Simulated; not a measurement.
Values for one crystal, relaxed and computed with plane-wave PAW PBE; other levels are named.

```yaml
volume_per_atom: 30.09 Å³
band_gap: 0.61 eV (indirect)
Formation energy from the elements (no fitted shifts): -10 meV/atom
smallest_direct_gap_on_the_standard_path: 0.68 eV
conduction_band_minimum: on the M2–D line, 92 % of the way from M2 (k = 0.336, 0.336, 0.500) (2 equivalent valleys)
valence_band_maximum: on the M2–D line, 54 % of the way from M2 (k = 0.404, 0.404, 0.500)
```

Question: Pick the material that matches.
(A) MgO, rock salt
(B) La2S3O12, R-3c (La on 12c, S on 18e, O on 36f, O on 36f)
(C) GeSe, Pnma (Ge on 4c, Se on 4c)
(D) TeSe2, C2 (Te on 2b, Se on 4c)

Answer: D, TeSe2, C2 (Te on 2b, Se on 4c)

The first step of the workflow began from a Materials Project structure, measured or hypothetical; the Crystallography Open Database copy checked does not list it. Whether it is the stable phase at ambient conditions was not checked. The cell was relaxed with PBE under the symmetry of its start; whether a distortion lowers the energy is not shown. A crystal of weakly bound chains computed without a dispersion correction: the cell and the soft elastic constants depend strongly on that. The references are the lowest solids computed at this level, not always the standard phases. Scalar-relativistic: spin–orbit coupling is off unless named, which matters more the heavier the elements.

Potentials: the earlier of the program's two PAW sets.
